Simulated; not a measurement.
**MoRu: rattling a relaxed structure**

It was reached by relaxing an invented guess, and it needn't be the stable form of this composition.

Method: DFT PBE, scalar-relativistic, plane waves, PAW. Cutoff 420 eV; k points 20×20×14 on the computed 2-atom cell (Γ-centred); Gaussian smearing, width 0.10 eV; no spin polarisation.

The cell below (2 atoms, space group P4/mmm (No. 123)) is relaxed within its symmetry.

```
Mo Ru
1.0
     2.77284    0.00000    0.00000
     0.00000    2.77284    0.00000
     0.00000    0.00000    3.84972
Mo Ru
1 1
Direct
  0.50000 0.50000 0.00000
  0.00000 0.00000 0.50000
```

For the test a repeat of it with 4 atoms (edges 2.77, 2.77, 7.70 Å) was strained at random (σ = 1.5 % a component), the atoms were moved at random (σ = 0.05 Å), and all was relaxed again on a coarse 8×8×4 mesh (in the run’s order of axes) with 0.20 eV smearing, with no symmetry imposed.

Task: Is the structure stable against such a distortion?

Result: It returns, within 1 meV/atom of the unmoved cell on that mesh and with the same symmetry when read at 0.1 Å. So it is stable against the distortions that fit this cell and that this random move excites. Modes that don't fit the cell aren't tested.

Wall-clock times, where recorded: PBE single point (4 atoms), 6.2 s; PBE cell relaxation (2 runs, 2 to 4 atoms), 1.8 to 2.3 min each. They ran on one thread of Arm Neoverse V1. This isn't a like-for-like benchmark. The hosts were shared with other jobs. The program was a development build.
